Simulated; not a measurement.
Relaxed-ion elastic tensor of CdIn2O4 (spinel, Fd-3m) in GPa (Voigt order), DFT-LDA with PAW potentials; density 7.18 g/cm³, 13.42 Å³ per atom.

```
 197   134   134   0.0   0.0   0.0
 134   197   134   0.0   0.0   0.0
 134   134   197   0.0   0.0   0.0
 0.0   0.0   0.0  62.6   0.0   0.0
 0.0   0.0   0.0   0.0  62.6   0.0
 0.0   0.0   0.0   0.0   0.0  62.6
```

Q: Is the crystal mechanically stable?

A: Yes: the smallest eigenvalue of C is 62.6 GPa.

Q: Work out the Voigt, Reuss and Hill averages.

A: K_V = 155, K_R = 155, K_H = 155; G_V = 50.3, G_R = 45.1, G_H = 47.7 GPa.

Q: Give Young's modulus, Poisson's ratio, Pugh's ratio and the universal anisotropy index.

A: E = 9KG/(3K + G) = 130 GPa; ν = 0.36; K/G = 3.25 (ductile by the Pugh limit of 1.75); A_U = 5G_V/G_R + K_V/K_R − 6 = 0.58.

Q: Estimate the sound speeds and the Debye temperature.

A: v_l = √((K + 4G/3)/ρ) = 5520 m/s, v_t = √(G/ρ) = 2580 m/s, mean 2900 m/s; Θ = (h/k)(3n/4πV)^(1/3) v_m = 364 K.

Q: Give the Zener ratio and Young's modulus along [100], [110] and [111].

A: A = 2C44/(C11 − C12) = 1.97; 1/E = S11 − 2(S11 − S12 − S44/2)Γ with Γ = 0, 1/4, 1/3 gives 89.1, 136, 166 GPa.

Q: Solve the Christoffel equation for the three sound speeds along [100], [110], [111].

A: Eigenvalues of C_ijkl n_j n_l equal ρv². In km/s, slowest first: [100] 2.95, 2.95, 5.24; [110] 2.10, 2.95, 5.64; [111] 2.42, 2.42, 5.77.

Symmetry was held in the LDA relaxation.

Potentials: the later of the program's two PAW sets.
